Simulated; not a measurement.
**InCu: what symmetry allows forces and stress to be**

```
In Cu
1.0
     3.88933    0.25060    0.00000
    -1.72764    3.49355    0.00000
     0.00000    0.00000    4.73314
In Cu
2 2
Direct
  0.32112 0.67888 0.24636
  0.67888 0.32112 0.74636
  0.95281 0.04719 0.50364
  0.04719 0.95281 0.00364
```

Computed with DFT PBEsol, scalar-relativistic, plane waves, PAW.

Settings: cutoff 420 eV, Γ-centred mesh 10×10×8 on the computed 4-atom cell, Gaussian smearing of 0.10 eV; no spin polarisation.

This distorted cell has space group Cmc2_1, with 4 operations.

Question: Without a calculation: in which directions can each atom feel a force?

Answer: A force must be left unchanged by every operation that keeps its atom in place, so it lies in the space that those operations leave fixed. Atoms that the group maps onto each other feel forces of one size.
| atom | site symmetry | operations at the site | equivalent to atom | allowed force (Cartesian) |
| --- | --- | --- | --- | --- |
| In1 | m.. | 2 | 1 | in the plane normal to (0.50, 0.87, 0.00) |
| In2 | m.. | 2 | 1 | in the plane normal to (0.50, 0.87, 0.00) |
| Cu3 | m.. | 2 | 3 | in the plane normal to (0.50, 0.87, 0.00) |
| Cu4 | m.. | 2 | 3 | in the plane normal to (0.50, 0.87, 0.00) |

That leaves 4 independent force components of 12, tied by 1 condition that the forces sum to zero, so 3 remain. A relaxation in this cell that keeps the symmetry moves the atoms in these directions alone.

Question: And the stress tensor?

Answer: It must be invariant under the point group, which leaves 3 independent components: yz, xz vanish. Further linear relations between components hold in this frame.

Question: Do the computed values obey this?

Answer: Yes. Forces (eV/Å):
```
In1  4.114 -2.375  2.586
In2 -4.114  2.375  2.586
Cu3  4.202 -2.426 -2.586
Cu4 -4.202  2.426 -2.586
```

Stress (GPa, compression positive, xx yy zz yz xz xy): 33.80 13.03 23.55 0.00 0.00 -17.99. The program imposes the same operations on density, forces and stress, so this confirms the analysis and is no independent test of the calculation.

Cost: the PBEsol single point behind this (4 atoms in its input) took 54 s (wall time) on one thread (processor not recorded). Command: `dft run input.yaml --threads 1 --pin off --max-ram 1331MiB --backend cpu --events-out ev --progress --plain --runs-dir out`. The program was a development build.
